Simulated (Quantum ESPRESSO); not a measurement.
## Al3GaP2SeC (a curve over strain)

Computed values, not a measurement. The program is pw.x of Quantum ESPRESSO 7.5 (plane-wave density functional theory). The cell is made up: 8 atoms on a zincblende/diamond lattice, with randomly drawn elements, strain and displacements, not relaxed. PseudoDojo standard norm-conserving files (v0.5 for PBE, v0.4.1 for LDA and PBEsol) set the functional; there is no spin polarisation, spin-orbit coupling or dispersion term, and the masses in the input are unused placeholders.

Seven runs add a strain to one cell (the same along x and y); the atoms follow the cell and are not relaxed. Stress in the table is positive in tension.

Input of the run at +0.0021:

```
&control calculation='scf', pseudo_dir='./dojo.nc.sr.pbe.v0_5.standard.upf', outdir='./o', disk_io='low', tprnfor=.true., tstress=.true. /
&system ibrav=0, nat=8, ntyp=5, nbnd=32, ecutwfc=85.99341389, nosym=.true., tot_charge=0,
 occupations='smearing', smearing='fd', degauss=0.0018374661
/
&electrons conv_thr=7.350e-09, electron_maxstep=60, /
ATOMIC_SPECIES
Al 1.0 Al.upf
C 1.0 C.upf
Ga 1.0 Ga.upf
P 1.0 P.upf
Se 1.0 Se.upf
CELL_PARAMETERS angstrom
5.5448 -0.0141 0.105
-0.0141 5.3784 0.0039
0.1052 0.0039 5.3494
ATOMIC_POSITIONS angstrom
Al -0.0025 -0.0021 -0.0265
Al -0.0219 2.6841 2.6782
Ga 2.8088 -0.1055 2.8209
Al 2.7977 2.6573 0.0594
P 1.4279 1.3548 1.258
Se 1.4885 4.0091 4.0141
C 4.2206 1.2721 4.1006
P 4.2033 3.9334 1.4799
K_POINTS automatic
4 4 4 1 1 1
```

| added strain | free energy less that of the input shown (eV) | stress xx (GPa) | stress yy (GPa) | stress zz (GPa) | stress xy (GPa) | pressure (GPa) | next band up at Gamma (eV) | iterations |
| --- | --- | --- | --- | --- | --- | --- | --- | --- |
| -0.0248 | 0.1081 | -4.74 | -4.94 | -4.81 | -3.06 | 4.83 | 0.463 | 12 |
| -0.0182 | 0.0556 | -3.24 | -3.57 | -3.78 | -2.90 | 3.53 | 0.461 | 12 |
| -0.0095 | 0.0127 | -1.39 | -1.87 | -2.53 | -2.70 | 1.93 | 0.459 | 12 |
| -0.0066 | 0.0046 | -0.80 | -1.33 | -2.14 | -2.64 | 1.42 | 0.458 | 12 |
| +0.0021 | 0.0000 | 0.87 | 0.20 | -1.04 | -2.45 | -0.01 | 0.455 | 11 |
| +0.0054 | 0.0061 | 1.47 | 0.75 | -0.65 | -2.38 | -0.52 | 0.454 | 11 |
| +0.0135 | 0.0348 | 2.87 | 2.03 | 0.24 | -2.22 | -1.71 | 0.451 | 11 |

A cubic fit gives a slope of stress xx against the added strain of 188 GPa at zero added strain, with the atoms clamped. Across the table the free energy follows the integral of the stress to within 0.9 meV. A rerun of one of the cells at 1467 eV and a 6 x 6 x 6 mesh moved values by no more than 0.007 eV in energy, 0.02 GPa in stress and 0.003 eV/Å in force. The band column is the level of band 27 at Gamma less that of band 26, whose number is half the electron count, rounded up; it comes from a band step after each run.